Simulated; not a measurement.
Input:

LaOF:
Space group P4/nmm, origin choice 1 (No. 129); a = b = 4.040 Å, c = 5.778 Å, α = β = γ = 90.00°

| atom | site | symmetry | x | y | z |
|---|---|---|---|---|---|
| La | 2c | 4mm | 0.0000 | 0.5000 | 0.2839 |
| O | 2b | -4m2 | 0.5000 | 0.5000 | 0.5000 |
| F | 2a | -4m2 | 0.0000 | 0.0000 | 0.0000 |

This is the PBEsol-relaxed structure.

### Question
All from plane-wave PAW PBEsol, unless another level is named. Estimate the electronic dielectric constant ε∞ (DFPT).

### Answer
3.80 (xx = yy), 3.36 (zz).

### Question
Predict the Born charges (a third of the trace).

### Answer
La +3.98, O -2.51, F -1.47 e.

The workflow started from a Materials Project entry (that database holds measured and hypothetical structures alike); the Crystallography Open Database copy checked does not list it. COD files the formula under space group No. 166, so this cell is another polymorph or a model. Its standing as an ambient phase is unchecked. The PBEsol relaxation kept the symmetry of its start; its stability against distortions is not shown here. Scalar-relativistic: spin–orbit coupling is off unless named, which matters more the heavier the elements.

Potentials: the later of the program's two PAW sets.
